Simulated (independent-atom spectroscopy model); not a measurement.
# X-ray reflectivity of HfN / SiC / Fe / Hf / MgO

Calculated: specular X-ray reflectivity by Parratt recursion with Névot-Croce roughness and Henke factors; no beam divergence or background; θ is the grazing angle of incidence, not 2θ. Photon energy 17479.3 eV; layers from the top.

```tsv
layer	density (g/cm³)	thickness (nm)	roughness of its top (nm)
HfN	13.12	3.8	0.93
SiC	2.86	7.3	0.87
Fe	7.06	3.36	0.68
Hf	12.91	2.74	0.91
MgO	3.58	substrate	0.88
```

(θ (°), log₁₀ R): (0.080, -0.04), (0.110, -0.06), (0.140, -0.12), (0.170, -2.08), (0.200, -0.30), (0.230, -0.40), (0.260, -0.96), (0.290, -1.76), (0.320, -1.24), (0.350, -1.41), (0.380, -2.08), (0.410, -2.46), (0.440, -2.23), (0.470, -2.47), (0.500, -3.25), (0.530, -3.68), (0.560, -3.41), (0.590, -3.74), (0.620, -4.50), (0.650, -4.34), (0.680, -4.27), (0.710, -4.42), (0.740, -4.44), (0.770, -4.54), (0.800, -4.96), (0.830, -6.29), (0.860, -5.77), (0.890, -5.38), (0.920, -5.50), (0.950, -5.92), (0.980, -6.52), (1.010, -7.03), (1.040, -7.28), (1.070, -7.23), (1.100, -7.17), (1.130, -7.28), (1.160, -7.49), (1.190, -7.59), (1.220, -7.64), (1.250, -7.77), (1.280, -8.03), (1.310, -8.40), (1.340, -8.82)

The reflectivity stays below one half from 0.23° on. Away from its ends the grid shows 7 minima deeper than 0.02 in log₁₀ R, and log₁₀ R is -8.8 at 1.34°. Above the critical angle this step would barely resolve the fastest fringes.
